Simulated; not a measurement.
SrAl₂H₂ in space group P-3m1 (No. 164; H on 2d, Al on 2d, Sr on 1a) under volume change, the unnamed program at the PBE level (PAW), shape and atoms relaxed at each volume.

```json
[
 {"V (Å³/atom)": "15.270", "E − E(relaxed) (meV/atom)": "18.0", "P (GPa)": "4.02"},
 {"V (Å³/atom)": "15.773", "E − E(relaxed) (meV/atom)": "7.8", "P (GPa)": "2.56"},
 {"V (Å³/atom)": "16.276", "E − E(relaxed) (meV/atom)": "1.9", "P (GPa)": "1.21"},
 {"V (Å³/atom)": "16.780", "E − E(relaxed) (meV/atom)": "0.0", "P (GPa)": "0.00"},
 {"V (Å³/atom)": "17.283", "E − E(relaxed) (meV/atom)": "1.7", "P (GPa)": "-1.08"},
 {"V (Å³/atom)": "17.787", "E − E(relaxed) (meV/atom)": "6.6", "P (GPa)": "-2.03"},
 {"V (Å³/atom)": "18.290", "E − E(relaxed) (meV/atom)": "14.3", "P (GPa)": "-2.88"}
]
```

Task: What does a third-order Birch–Murnaghan fit give for V₀, B₀ and B′?

Result: V₀ = 16.78 Å³/atom, B₀ = 37.8 GPa, B′ = 2.6.

The workflow started from an entry of the Crystallography Open Database (COD). Whether it is the stable phase at ambient conditions was not checked. Symmetry was held in the PBE relaxation; its stability against distortions is not shown here.

Potentials: the later of the program's two PAW sets.
